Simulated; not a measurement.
**AcP (antiNiAs structure)**

Method: PBE, scalar-relativistic; no spin polarisation; PAW, 600 eV, Γ-centred 10×10×6 mesh, 0.05 eV Gaussian smearing; PAW files: the program's generated set soft_2.

```
Ac P
1.0
     4.32702    0.00000    0.00000
    -2.16351    3.74731    0.00000
     0.00000    0.00000    7.55469
Ac P
2 2
Direct
  0.33333 0.66667 0.25000
  0.66667 0.33333 0.75000
  0.00000 0.00000 0.00000
  0.00000 0.00000 0.50000
```

The start was a prototype's sites filled with these elements, not a measured cell.

Cell and atoms are those of this level's equilibrium.

Path: Γ–M–K–Γ–A–L–H–A | L–M | H–K, with Γ = (0.000, 0.000, 0.000), M = (0.500, 0.000, 0.000), K = (0.333, 0.333, 0.000), A = (0.000, 0.000, 0.500), L = (0.500, 0.000, 0.500), H = (0.333, 0.333, 0.500) in reciprocal vectors of the calculation's cell.

Task: Is it a metal or an insulator, and if it has a gap, where are the band edges on this path?

Result: A metal: bands cross the Fermi level.

Levels between -3 and 5 eV from the Fermi level at the path's named points:
| point | below E_F (eV) | above E_F (eV) |
| --- | --- | --- |
| Γ | -1.40 -1.40 -0.98 -0.98 | 0.19 0.93 1.39 1.72 1.72 2.34 2.37 2.37 |
| M | -1.96 -1.89 -1.82 -0.54 -0.12 -0.07 | 2.25 3.09 3.65 4.07 4.45 4.46 4.82 |
| K | -2.16 -2.16 -2.06 -1.96 -1.96 -0.71 | 1.54 1.54 3.03 3.84 3.84 4.28 4.28 4.37 |
| A | -2.34 -2.34 -1.28 -1.28 -1.28 -1.28 | 2.27 2.27 2.77 2.77 3.00 3.00 3.00 3.00 3.44 3.44 3.44 3.44 |
| L | -2.43 -2.43 -1.91 -1.91 -1.29 -1.29 | 1.28 1.28 4.32 4.32 4.38 4.38 4.95 4.95 |
| H | -2.96 -2.96 -1.61 -1.61 -0.85 -0.85 | 1.83 1.83 2.73 2.73 4.37 4.37 4.71 4.71 |

Formal charges Ac³⁺, P³⁻ balance and leave closed shells on every ion, yet the run finds no gap: the anions' valence bands overlap the cations' empty bands by 0.3 eV on the mesh. Semilocal functionals make gaps too small, by up to about 1 eV in such compounds, so the real crystal may have a narrow gap or be a semimetal.

Spin–orbit coupling, which matters for such heavy elements, is left out.

Run time: the PBE single point behind this (4 atoms in its input) took 67 s of wall time on 2 threads of Arm Neoverse V1, with a peak memory of 1.1 GiB. Command: `dft run input.yaml --threads 2 --pin off --max-ram 3072MiB --backend cpu --events-out ev --progress --plain --runs-dir out`. The host was shared, so the time is rough. The program was a development build.
